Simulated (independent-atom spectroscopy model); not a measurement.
Simulated ion backscattering from a thin film (Rutherford cross sections with L'Ecuyer screening, mean atomic weights, no energy loss or resonances); ideal resolution, and atoms about as light as the ion give no peak. Conditions: 1 MeV ⁴He ions, scattering angle 170°.

Q: Which composition gives this spectrum?

```
energy (keV)  relative intensity
         214                 1.3
         907                75.8
         920               100.0
```

In this model the signal per atom, relative to the largest, is 0.00334 for the peak at 214, 0.758 for the peak at 907, 1.00 for the peak at 920.

A. Dy₂B₃Os
B. DyB₂Os
C. DyB₄Os
D. Dy₂B₃Os₂

A: C. Assignments: 214 B, 907 Dy, 920 Os. Intensity over signal per atom gives B 1.3/0.00334 ≈ 400, Dy 75.8/0.758 ≈ 100, Os 100.0/1.00 ≈ 100, in the ratio 4 : 1 : 1.
